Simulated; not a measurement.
Clean, relaxed (001) surface of Ru, space group P6_3/mmc (No. 194) (top face towards +c; atoms held fixed, by place in the list: 1):

```
CELL_PARAMETERS angstrom
2.68952 0.00000 0.00000
-1.34476 2.32920 0.00000
0.00000 0.00000 21.25192
ATOMIC_POSITIONS crystal
Ru 0.33333 0.66667 0.39996
Ru 0.66667 0.33333 0.49648
Ru 0.33333 0.66667 0.59300
```

Level of theory: DFT PBEsol, scalar-relativistic, plane waves, PAW. Cutoff 420 eV; k points 12×12×1 on the computed 3-atom cell (Γ-centred); Gaussian smearing, width 0.10 eV; no spin polarisation. The cell repeats along c with a dipole correction in the vacuum.

C (atom) is put at the top (Ru) at (0.33, 0.67) site, one adsorbate per 6.3 Å², and relaxed. The adsorption energy is E(slab + adsorbate) − E(slab) − E(free adsorbate, spin-polarised where open-shell). Heights count from the highest slab atom after relaxation. Bonded neighbours lie within 1.25 times the sum of covalent radii (1.35 for H) and, on that scale, within 12 % of the closest. With the adsorbate the cell is lengthened along c to keep the vacuum.

**Question.** How strongly does it bind, and where does its anchoring atom end?

**Answer.** -4.98 eV; at (0.33, 0.67), 1 bonded neighbour (Ru).

**Question.** How high does its anchoring atom sit over the highest slab atom, and what is the shortest contact with the surface?

**Answer.** 1.70 Å; C–Ru 1.70 Å.

**Question.** The clean face has a work function of 5.09 eV. How does the adsorbate change it?

**Answer.** By +2.01 eV.

Each end is the local minimum or symmetric point that its start leads to. The slab is only 4.3 Å thick, so the energies aren't converged with thickness.

The adsorbed runs have no spin polarisation, so weakly bound open-shell ends lie too high.

Wall time of the runs, where recorded: PBEsol cell relaxation (2 atoms), 26 s on 2 threads; PBEsol relaxation (4 runs, 3 to 4 atoms), 42 s to 3.7 min each on one thread; PBEsol single point, 86 s on 4 threads. They ran on various AMD EPYC and Arm Neoverse processors (where recorded). Launch command of the longest: `dft run input.yaml --threads 1 --pin off --max-ram 2560MiB --backend cpu --events-out ev --progress --plain --runs-dir out`. This isn't a like-for-like benchmark. Some hosts were shared with other jobs. The program was a development build.
